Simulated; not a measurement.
WO3:
```
CELL_PARAMETERS angstrom
      5.24918     0.00000     0.00000
      0.00000     5.24918     0.00000
      0.00000     0.00000     7.87004
ATOMIC_POSITIONS crystal
  W  0.00000 0.50000 0.21702
  W  0.50000 0.00000 0.28298
  W  0.50000 0.00000 0.78298
  W  0.00000 0.50000 0.71702
  O  0.28988 0.28988 0.75000
  O  0.21012 0.78988 0.75000
  O  0.71012 0.71012 0.75000
  O  0.78988 0.21012 0.75000
  O  0.21012 0.21012 0.25000
  O  0.28988 0.71012 0.25000
  O  0.78988 0.78988 0.25000
  O  0.71012 0.28988 0.25000
  O  0.00000 0.50000 0.99410
  O  0.50000 0.00000 0.50590
  O  0.50000 0.00000 0.00590
  O  0.00000 0.50000 0.49410
```

Relaxed with PBEsol.

Task: Give charges and volumes of the independent atoms from Bader basins, PBEsol in a plane-wave PAW code.

Result: 

| atom | Bader charge (e) | Bader volume (Å³) |
|---|---|---|
| W1 | +3.04 | 9.3 |
| O5 | -1.04 | 14.2 |
| O13 | -0.96 | 15.1 |

Space group P4/ncc. The workflow started from a Materials Project entry (that database holds measured and hypothetical structures alike); the Crystallography Open Database files this formula in space group No. 130, but the cells were not matched. Its standing as an ambient phase is unchecked. The cell was relaxed with PBEsol under the symmetry of its start; its stability against distortions is not shown here. The run is not spin-polarised. No Hubbard U is applied. Scalar-relativistic: spin–orbit coupling is off unless named, which matters more the heavier the elements.

Potentials: the later of the program's two PAW sets.
